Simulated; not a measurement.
Co (fcc (Cu type), Fm-3m) under volume change, PBEsol (plane waves, PAW), scaled uniformly.

```json
[
 {"V (Å³/atom)": "9.488", "E − E(relaxed) (meV/atom)": "(withheld)", "P (GPa)": "(withheld)"},
 {"V (Å³/atom)": "9.801", "E − E(relaxed) (meV/atom)": "32.8", "P (GPa)": "17.71"},
 {"V (Å³/atom)": "10.114", "E − E(relaxed) (meV/atom)": "7.7", "P (GPa)": "8.18"},
 {"V (Å³/atom)": "10.427", "E − E(relaxed) (meV/atom)": "0.0", "P (GPa)": "0.01"},
 {"V (Å³/atom)": "10.739", "E − E(relaxed) (meV/atom)": "6.9", "P (GPa)": "-6.84"},
 {"V (Å³/atom)": "11.052", "E − E(relaxed) (meV/atom)": "(withheld)", "P (GPa)": "(withheld)"},
 {"V (Å³/atom)": "11.365", "E − E(relaxed) (meV/atom)": "55.4", "P (GPa)": "-17.35"}
]
```

What belongs in the gaps?


- 9.488, E − E(relaxed) (meV/atom): 77.4
- 9.488, P (GPa): 28.16
- 11.052, E − E(relaxed) (meV/atom): 26.0
- 11.052, P (GPa): -12.59

What does a third-order Birch–Murnaghan fit give for V₀, B₀ and B′?

V₀ = 10.43 Å³/atom, B₀ = 245 GPa, B′ = 4.2.

This is a known high-temperature phase of the composition, computed here at zero pressure and temperature. The PBEsol relaxation kept the symmetry of its start; its stability against distortions is not shown here. Spin order of the final state: ferromagnetic, chosen from 3 collinear starts compared on coarse meshes (ties went to the first, and starts can fall back to one state), not a proven ground state.

Potentials: the later of the program's two PAW sets.
